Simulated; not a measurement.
Phonons of Sn (space group Im-3m) at Γ, N = (0.5, 0.0, 0.0), H = (0.5, 0.5, 0.5).

Sn (space group Im-3m)

```yaml
crystal:
  lattice:
    - [-4.03400, 4.03400, 4.03400]
    - [4.03400, -4.03400, 4.03400]
    - [4.03400, 4.03400, -4.03400]
  atoms:
    - { symbol: Sn, position: [0.50000, 0.75000, 0.25000] }
    - { symbol: Sn, position: [0.25000, 0.50000, 0.75000] }
    - { symbol: Sn, position: [0.75000, 0.50000, 0.25000] }
    - { symbol: Sn, position: [0.50000, 0.25000, 0.75000] }
    - { symbol: Sn, position: [0.25000, 0.75000, 0.50000] }
    - { symbol: Sn, position: [0.75000, 0.25000, 0.50000] }
```

Level of theory: PBEsol (plane waves to 420 eV, PAW, scalar-relativistic). Harmonic phonons by density-functional perturbation theory on a 8×8×8 k mesh, in cm⁻¹ and rounded to 5; i marks imaginary ones, q is in fractions of the reciprocal vectors of the cell shown, and the three acoustic modes at Γ are left out. The program warned that its band solver left a few bands short of their tolerance. Sn was placed on the given prototype; in this space group it isn't among the measured cells at hand, so whether it has been observed is unchecked; the measured ambient cells at hand have space group No. 141 or 227. Sn was relaxed with its symmetry unable to fall.

```csv
q,wavenumbers (cm⁻¹)
Γ,"15 (×3), 65, 135 (×3), 155 (×3), 180 (×3), 185 (×2)"
"N = (0.5, 0.0, 0.0)","25, 30, 35, 45, 50, 55, 90, 95, 115, 130, 150, 155, 155, 155, 175, 180, 195, 200"
"H = (0.5, 0.5, 0.5)","50 (×3), 50 (×3), 105 (×3), 125 (×2), 150 (×3), 185 (×3), 210"
```

Highest mode: 210 cm⁻¹ at H = (0.5, 0.5, 0.5).
